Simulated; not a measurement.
A starting guess for MgO:

```yaml
crystal:
  lattice:
    - [3.01655, 0.00000, 0.00000]
    - [0.00000, 3.01655, 0.00000]
    - [0.00000, 0.00000, 5.31156]
  atoms:
    - { symbol: Mg, position: [0.00000, 0.50000, 0.00000] }
    - { symbol: Mg, position: [0.50000, 0.00000, 0.50000] }
    - { symbol: O, position: [0.00000, 0.00000, 0.25000] }
    - { symbol: O, position: [0.00000, 0.00000, 0.75000] }
```

Question: What pressure does DFT-PBE with PAW potentials find here?

Answer: 3.5 GPa.

Question: Cell and atoms are relaxed under the start's symmetry. What changes?

Answer: The volume grows by 2.4 % and the energy changes by -7 meV/atom; space group P4_2/mmc. Structure at the end of this first relaxation, on a coarse k-mesh:
```yaml
crystal:
  lattice:
    - [3.01858, 0.00000, 0.00000]
    - [0.00000, 3.01858, 0.00000]
    - [0.00000, 0.00000, 5.42963]
  atoms:
    - { symbol: Mg, position: [0.00000, 0.50000, 0.00000] }
    - { symbol: Mg, position: [0.50000, 0.00000, 0.50000] }
    - { symbol: O, position: [0.00000, 0.00000, 0.25000] }
    - { symbol: O, position: [0.00000, 0.00000, 0.75000] }
```

A made-up cell: these elements were put on the sites of a structure type; neither database checked (COD, Materials Project) lists it. It is not the phase usual at ambient conditions (space group No. 225). The PBE relaxation kept the symmetry of its start; its stability against distortions is not shown here.

Potentials: the later of the program's two PAW sets.
